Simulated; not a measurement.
MnF₂:
```xyz
6
Lattice="3.4904 -3.4904 0.0000 3.4904 3.4904 0.0000 0.0000 0.0000 3.3209" Properties=species:S:1:pos:R:3 pbc="T T T"
Mn     0.0000     0.0000     0.0000
Mn     3.4904     0.0000     1.6604
F      3.4904     1.3718     0.0000
F      5.6091     0.0000     1.6604
F      3.4904    -1.3718     0.0000
F      1.3718     0.0000     1.6604
```
The run is spin-polarised; directions of the spins, atom by atom: ↑ ↓ 0 0 0 0.

Relaxed with PBE.

Q: Give the Bader charges and basin volumes of the independent atoms, PBE (plane waves, PAW).

A: 

```csv
atom,Bader charge (e),Bader volume (Å³)
Mn1,+1.59,10.6
F3,-0.80,14.9
```

Space group P4_2/mnm (rutile). Symmetry was held in the PBE relaxation, as lowered by the spin order. The final state is antiferromagnetic, chosen from 5 collinear starts compared on coarse meshes (ties went to the first, and starts can fall back to one state), not a proven ground state. No Hubbard U is applied.

Potentials: the later of the program's two PAW sets.
